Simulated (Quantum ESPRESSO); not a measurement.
```
CdClHO
1.0
    3.73494     0.00000     0.00000
   -1.86747     3.23455     0.00000
    0.00000     0.00000    10.41954
Cd H Cl O
2 2 2 2
Direct
  0.66667   0.33333   0.49219
  0.33333   0.66667   0.99219
  0.00000   0.00000   0.32226
  0.00000   0.00000   0.82226
  0.66667   0.33333   0.15574
  0.33333   0.66667   0.65574
  0.00000   0.00000   0.41324
  0.00000   0.00000   0.91324
```
The cell was made here from a computed Materials Project entry: H3 and its equivalents moved by 0.04 Å along (0.00, 0.00, 1.00), space group kept. The parent is CdHClO in P6₃mc; whether this form has been observed was not checked. Stability against distortions was not tested.

A lattice sum over point charges, one formal value an element (Cd +2, H +1, Cl -1, O -2), with no Sternheimer factor, costs far less than a self-consistent run. Taken along the main axis of each site's self-consistent tensor, it gives:

```
site             V along that axis, point charges (a.u.)
---------------  ---------------------------------------
Cd (atoms 1, 2)                                    0.022
H (atoms 3, 4)                                    -0.686
Cl (atoms 5, 6)                                    0.006
O (atoms 7, 8)                                     0.305
```

Q: How do the values of PBE PAW (JTH datasets; density from pw.x of a modified build of Quantum ESPRESSO, gradients reconstructed from it by a script) compare?

A: 
```tsv
site	Vzz, PAW (a.u.)	PAW over point charges
Cd	0.621	28
H	0.507	-0.7
Cl	0.222	38
O	0.864	2.8
```
Along that axis the sign differs on H.  Cores are frozen. Against all-electron runs on small test molecules, this scheme's |Vzz| missed by −3 to +1 % on H, −3 to −9 % on Cl, −2 to +6 % on O. Cd had no test against all-electron runs.
